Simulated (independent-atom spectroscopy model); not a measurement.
## X-ray reflectivity of LiF / CeO₂ / SiO₂

Model calculation of the specular X-ray reflectivity by Parratt recursion with Névot-Croce roughness and Henke factors; no beam divergence or background; θ is the grazing angle of incidence, not 2θ. Photon energy 8047.8 eV; layers from the top.

| layer | density (g/cm³) | thickness (nm) | roughness of its top (nm) |
| --- | --- | --- | --- |
| LiF | 2.49 | 38.1 | 0.23 |
| CeO₂ | 6.79 | 15.3 | 0.49 |
| SiO₂ | 2.2 | substrate | 0.82 |

(θ (°), log₁₀ R): (0.070, 0.00), (0.090, 0.00), (0.110, 0.00), (0.130, 0.00), (0.150, 0.00), (0.170, 0.00), (0.190, -0.01), (0.210, -0.01), (0.230, -0.05), (0.250, -0.18), (0.270, -0.11), (0.290, -0.29), (0.310, -0.34), (0.330, -0.29), (0.350, -0.47), (0.370, -0.89), (0.390, -0.92), (0.410, -1.04), (0.430, -1.57), (0.450, -2.28), (0.470, -2.93), (0.490, -2.10), (0.510, -1.56), (0.530, -1.51), (0.550, -1.84), (0.570, -2.28), (0.590, -2.02), (0.610, -1.97), (0.630, -2.29), (0.650, -3.08), (0.670, -3.70), (0.690, -4.53), (0.710, -3.04), (0.730, -2.46), (0.750, -2.36), (0.770, -2.63), (0.790, -3.11), (0.810, -2.73), (0.830, -2.52), (0.850, -2.66), (0.870, -3.24), (0.890, -5.08), (0.910, -3.74), (0.930, -3.55), (0.950, -3.36), (0.970, -3.17), (0.990, -3.26), (1.010, -3.82), (1.030, -3.74), (1.050, -3.15)

The reflectivity stays below one half from 0.35° on. Away from its ends the grid shows 8 minima deeper than 0.02 in log₁₀ R, and log₁₀ R is -3.2 at 1.05°.
